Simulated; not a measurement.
Question: WN (rock salt, Fm-3m) is relaxed with r²SCAN (plane waves, PAW). What lattice parameters of the conventional cell result?

Answer: a = 4.332 Å.

Question: Is it a metal or does it have a gap at this level?

Answer: No gap at this level.

A made-up cell: these elements were put on the sites of a structure type; the Crystallography Open Database files this formula in space group No. 225, but the cells were not matched. Its standing as an ambient phase is unchecked. Symmetry was held in the r²SCAN relaxation. At this level the phase is mechanically unstable. No spin polarisation was allowed. Its formation energy is positive at this level, so the cell may be metastable or incomplete. With an odd number of electrons in the cell and no spin polarisation, the count alone makes it a metal. Spin–orbit coupling is left out wherever it is not named.

Potentials: the later of the program's two PAW sets.
